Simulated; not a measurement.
Input file for the program:

Input:
```yaml
crystal:
  lattice:
    - [2.9738518867, 0.0, 0.0]
    - [0.0, 2.9738518867, 0.0]
    - [0.0, 0.0, 26.0]
  periodic: [true, true, false]
  atoms:
    - { symbol: Bi, position: [0.0, 0.0, 0.5] }
kpoints:
  mp_grid: { grid: [20, 20, 1] }
hamiltonian:
  xc: r2scan
  dispersion: d4
  pseudopotentials: { kind: paw }
scf:
  occupations: { method: gaussian, width: 0.1 }
relax:
  f_tol: 0.005
  max_steps: 150
output:
  eigenvalues: true
  stress: true
  write_potential: true
  volumetric_format: []
```

Output (shortened):

```
WARN output.stress: scf.convergence.dr2_threshold = 1e-7 eV (the SCF's general default) is looser than the 1e-10 eV advised for a printed stress (1e-10 eV for …
Pseudopotential: Bi, paw, valence charge 15
Functional definition: r2SCAN
Crystal: 1 atoms, lattice volume = 229.939 Å³
Basis set: ecut = 500 eV, 5911 PW (Γ), exchange–correlation on 96×96×768 points (64 copies of the dense FFT grid, shifted against one another)
Bands: 12, of which v1, the nominal top of the filled ones, is band 8 counted from 1 (7 counted from 0)
Symmetry: 16 space group operations
Space group: P4/mmm (ITA 123), of the structure as read, at distance tolerance 6.1e-5 Å
k-points: 66 of 400
SCF iter   1: F=—  HF=-12410.389310 eV  |F-HF|=—  |Δ(HF+E_count)|=         —  Δρ=2.18e-3  dr2=2.62e-2  dr2_τ=4.24e-4  ethr=1.77e-3  ⟨swp⟩=11.3  Hψ=7746  notcnv=0
preconditioner: auto → LDOS
SCF iter   2: F=—  HF=-12410.392167 eV  |F-HF|=—  |Δ(HF+E_count)|=   2.86e-3  Δρ=7.75e-4  dr2=1.08e-3  dr2_τ=6.71e-5  ethr=1.75e-4  ⟨swp⟩=3.7  Hψ=2246  notcnv=0  defer=24
SCF iter   3: F=—  HF=-12410.393988 eV  |F-HF|=—  |Δ(HF+E_count)|=   1.82e-3  Δρ=2.02e-4  dr2=2.24e-4  dr2_τ=1.42e-6  ethr=7.19e-6  ⟨swp⟩=3.4  Hψ=1999  notcnv=0  defer=24
SCF iter   4: F=—  HF=-12410.394072 eV  |F-HF|=—  |Δ(HF+E_count)|=   8.48e-5  Δρ=9.10e-5  dr2=4.54e-5  dr2_τ=2.80e-7  ethr=1.49e-6  ⟨swp⟩=3.3  Hψ=1483  notcnv=0  defer=24
SCF iter   5: F=—  HF=-12410.394105 eV  |F-HF|=—  |Δ(HF+E_count)|=   3.32e-5  Δρ=1.32e-5  dr2=5.35e-7  dr2_τ=1.24e-8  ethr=3.03e-7  ⟨swp⟩=3.3  Hψ=1504  notcnv=0  defer=24
SCF iter   6: F=-12410.394107 eV  HF=-12410.394107 eV  |F-HF|=1.04e-7  |Δ(HF+E_count)|=   1.08e-6  Δρ=4.26e-6  dr2=6.23e-8  dr2_τ=1.08e-9  ethr=6.67e-10  ⟨swp⟩=25.9  Hψ=10860  notcnv=0
SCF 1 converged in 6 iterations: F = -12410.394107 eV  dr2 = 6.23e-8
relax step   1: F+E_penalty+E_count = -12410.39410667 eV  Δ(F+E_penalty+E_count) = +0.000e0 eV  max|allowed force component| = 0.000e0 eV/Å  Δτ_max = 0.0000 Å  (6 SCF iters, accepted)
Crystal: 1 atoms, lattice volume = 229.939 Å³
iter 1 solved again at ethr=4.16e-10 eV; its pass at ethr=3.10e-3 eV (dr2=6.24e-8 eV) is discarded
SCF iter   1: F=—  HF=-12410.394107 eV  |F-HF|=—  |Δ(HF+E_count)|=         —  Δρ=4.26e-6  dr2=6.23e-8  dr2_τ=1.08e-9  ethr=4.16e-10  ⟨swp⟩=1.9  Hψ=5628  notcnv=0
preconditioner: auto → LDOS
SCF iter   2: F=-12410.394107 eV  HF=-12410.394107 eV  |F-HF|=1.33e-8  |Δ(HF+E_count)|=   1.03e-7  Δρ=1.64e-6  dr2=8.91e-9  dr2_τ=1.28e-10  ethr=4.15e-10  ⟨swp⟩=18.6  Hψ=8354  notcnv=0
SCF 2 converged in 2 iterations: F = -12410.394107 eV  dr2 = 8.91e-9
WARN: The output density's exchange-correlation potential varies sharply where the density is thin …
SCF converged after 2 iterations
Free energy (F): -12410.394107 eV
Harris-Foulkes:  -12410.394107 eV  (|F-HF|=1.33e-8)
Internal energy: -12410.389923 eV  (E = F + TS)
E sigma→0 (E₀):  -12410.392015 eV
Entropy (-TS):   -0.004183 eV (-4.183 meV/atom)
Fermi energy:    -4.631079 eV
--- Per-component energies (eV) ---
  E_band       = -332.703440
  E_kinetic    = 302.444799
  E_local      = -14848.188138  (includes V_loc(G=0)·N_el)
  E_nonlocal   = 560.894168
  E_hartree    = 7046.708869
  E_xc         = -140.386595
  E_vxc        = -156.234238  (∫ρ·V_xc dr)
  E_paw        = -10689.051636  (= ΣΔE_a)
  E_vpaw       = -296.138576  (= ΣTr[D̂ρ^β])
  E_aug_tail   = -0.000274  (compensation charges beyond the density's cutoff)
  E_vtau       = 11.095330  (kinetic-family band-sum trace: ∫τ·v_τ [+ j·A + Jᵃ·Aᵃ] dr)
  E_ewald      = 5356.377241
  E_disp       = -0.063903  (pairwise vdW)
  E_core_change = 0.875547  (= ΣΔE_core)
  E_smearing   = -0.004183  (= −TS)
  E_closure    = 0.000000  (closes the sum)
  Σ components = -12410.394107   (vs F -12410.394107, Δ=0.00e0)
  [band-id]    e_kinetic+e_local+e_nonlocal+2·e_hartree+e_vxc+e_vpaw+e_augmentation_tail+e_vtau = -332.709193   (vs E_band -332.703440, Δ=-5.75e-3)
--- Forces (eV/Å), atoms counted from 1 ---
  atom   1  Bi     0.00000000     0.00000000     0.00000000
  max |Σ_I F_I| component: 0.0 eV/Å
--- 2D stress c σ (N/m, compression-positive) ---
        3.423759       0.000000       0.000000
        0.000000       3.423759       0.000000
        0.000000       0.000000       0.000000
  P = ½ c Tr σ = 3.4238 N/m
--- Band table (eV; the first three rows and the last of 66) ---
  k-point 0: bands = ["-28.6913", "-28.2871", "-27.9473", "-27.9473", "-27.9117", "-18.3749", "-7.7166", "-1.1480 (-1.1481°)", "-0.0417 (-0.0764°)", "0.4549", "0.8363", "1.5157"]
  k-point 1: bands = ["-28.6802", "-28.2813", "-27.9535", "-27.9467", "-27.9169", "-18.3308", "-7.6677", "-1.1079 (-1.1080°)", "0.0010 (-0.0337°)", "0.4958", "0.8789", "0.9160"]
  k-point 2: bands = ["-28.6495", "-28.2628", "-27.9714", "-27.9453", "-27.9317", "-18.1986", "-7.5226", "-1.0031 (-1.0032°)", "-0.3882 (-0.3883°)", "0.1288 (0.0940°)", "0.6265", "1.0065"]
  k-point 65: bands = ["-28.3959", "-28.1621", "-28.1621", "-27.8805", "-27.6573", "-11.7970", "-7.3247", "-7.3247", "-1.5995", "-0.0743", "4.0986", "4.0986"]
  ° read free of the cell's end (the report's vacuum.weakly_bound_levels)
--- Relaxed structure (1 steps of the walk, 1 accepted, 0 SCFs on fresh bases) ---
  F+E_penalty+E_count = -12410.39410667 eV   max|allowed force component| = 0.000e0 eV/Å
  cell:  # Å, volume = 229.9387 Å³
    - [2.9738518867, 0.0, 0.0]
    - [0.0, 2.9738518867, 0.0]
    - [0.0, 0.0, 26.0]
  atoms:
    - { symbol: Bi, position: [0.0, 0.0, 0.49999999999999994] }
```

Cost: around 30 core-seconds (rough) on shared cores.

This run is a variant of the relaxed cell: strain -4 % along x, -4 % along y, atoms relaxed.

The layer was typed in or built on a layer type; whether it exists free-standing was not checked. It is flat by the symmetry kept. The strained cell keeps its size and symmetry. The run leaves out spin–orbit coupling, which in bismuth strongly splits the 5d and 6p levels, so the bands printed lack that splitting.

Potentials: the later of the program's two PAW sets.

The program is a plane-wave DFT code.
